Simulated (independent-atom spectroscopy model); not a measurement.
Simulated: angle-resolved photoelectron peak ratio of a uniform film on a substrate, with effective attenuation lengths from TPP-2M inelastic mean free paths (nominal band gaps) corrected for elastic scattering by the single-scattering albedo, Dirac-Hartree-Slater cross sections, magic-angle geometry in the dipole approximation. Angles are from the surface normal. Film GaP (4.08 g/cm³) on Si (2.33 g/cm³), photon energy 1486.7 eV, peaks Ga 2p3/2 (film) and Si 2s (substrate).

Attenuation lengths: 0.857 nm for the film peak in the film, 2.45 nm for the substrate peak in the film and 2.75 nm in the substrate.

Q: The model is R = R∞·[1 − exp(−d/(L_f cos θ))]/exp(−d/(L_s cos θ)), with L_f and L_s the lengths of the film and substrate peaks in the film, and R∞ = 3.390 the ratio of the two bulk signals. How thick is the film?

```
emission angle (°)  film/substrate ratio
                 0                  6.57
                10                  6.67
                20                  7.01
                30                  7.67
                40                  8.82
                45                  9.72
                50                  11.0
                55                  12.8
```

A: d = 1.9 nm. At normal emission 1 − exp(−d/L_f) = 0.891 and exp(−d/L_s) = 0.460, which gives R ≈ 6.57.
